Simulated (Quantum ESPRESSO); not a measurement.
Field gradients of Li$_{2}$CO$_{3}$ from the PAW reconstruction of the field gradient on a scalar-relativistic PBE ground state (a modified build of Quantum ESPRESSO, JTH datasets), 22.5 Ha, k-mesh 6×6×4 through Γ:

```
CELL_PARAMETERS angstrom
      4.14111    -2.48451     0.00000
      4.14111     2.48451     0.00000
     -2.44682     0.00000     5.56190
ATOMIC_POSITIONS crystal
  Li 0.74983 0.64295 0.83739
  Li 0.25017 0.35705 0.16261
  Li 0.35705 0.25017 0.66261
  Li 0.64295 0.74983 0.33739
  C  0.93380 0.06620 0.25000
  C  0.06620 0.93380 0.75000
  O  0.67681 0.32319 0.25000
  O  0.32319 0.67681 0.75000
  O  0.21240 0.08250 0.31424
  O  0.78760 0.91750 0.68576
  O  0.91750 0.78760 0.18576
  O  0.08250 0.21240 0.81424
```
The cell comes from the Materials Project (a computed structure). It is Li2CO3 in C2/c; whether this form has been observed was not checked. Stability against distortions was not tested.

Vzz is the sum of three terms, each taken along its main axis: the smooth valence density, the ions (nucleus and frozen core) with the augmentation charges of all other spheres, and the all-electron minus smooth density in the atom's own sphere. The split hangs on the datasets.  Cores are frozen. Against all-electron runs on small test molecules, this scheme's |Vzz| missed by +9 % on C, −2 to +6 % on O. Where η passes 0.9 the sign of Vzz means little.

| site | smooth valence density | ions and other spheres | own sphere | Vzz (a.u.) |
|---|---|---|---|---|
| C (atoms 5, 6) | 1.208 | -1.011 | ? | ? |
| O2 (atoms 9, 10, 11, 12) | -0.302 | 0.623 | ? | ? |

Q: Complete the blanks.

A: 
- C (atoms 5, 6), own sphere: 0.177
- C (atoms 5, 6), Vzz (a.u.): 0.374
- O2 (atoms 9, 10, 11, 12), own sphere: 0.967
- O2 (atoms 9, 10, 11, 12), Vzz (a.u.): 1.287
